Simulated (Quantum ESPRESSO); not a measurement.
```
RbCNO
1.0
   -3.76609     3.19287     3.20581
    3.76609    -3.19287     3.20581
    3.76609     3.19287    -3.20581
Rb C N O
2 2 2 2
Cartesian
  0.00000   0.00000   1.59034
  3.76609   0.00000   1.59034
 -1.88304   3.17844   1.61182
  1.88304   3.20730   1.61182
 -1.88304   2.33986   2.46661
  5.64913   0.85301  -0.73920
  1.88304   0.86035   3.94866
  1.88304   2.33252   0.74285
```
Geometry: a computed entry of the Materials Project; it was not checked against measured cells. It is RbCNO in Ima2; whether this form has been observed was not checked. Stability against distortions was not tested. Forces on the atoms reach 0.35 eV/Å at this level.

A lattice sum over point charges, one formal value an element (Rb +1, C +4, N -3, O -2), with no Sternheimer factor, costs far less than a self-consistent run. Taken along the main axis of each site's self-consistent tensor, it gives:

```
site             V along that axis, point charges (a.u.)
---------------  ---------------------------------------
Rb (atoms 1, 2)                                    0.008
C (atoms 3, 4)                                    -0.819
N (atoms 5, 6)                                     0.654
O (atoms 7, 8)                                     0.577
```

How do the values of a PBE PAW density (pw.x of a modified build of Quantum ESPRESSO, JTH datasets) with the all-electron reconstruction of Petrilli and co-workers compare?


```csv
site,"Vzz, PAW (a.u.)",PAW over point charges
Rb,0.231,28
C,-0.444,0.5
N,-0.190,-0.3
O,1.166,2.0
```
Along that axis the sign differs on N.  Cores are frozen. Against all-electron runs on small test molecules, this scheme's |Vzz| missed by +9 % on C, under 1 % on N, −2 to +6 % on O. Rb had no test against all-electron runs.
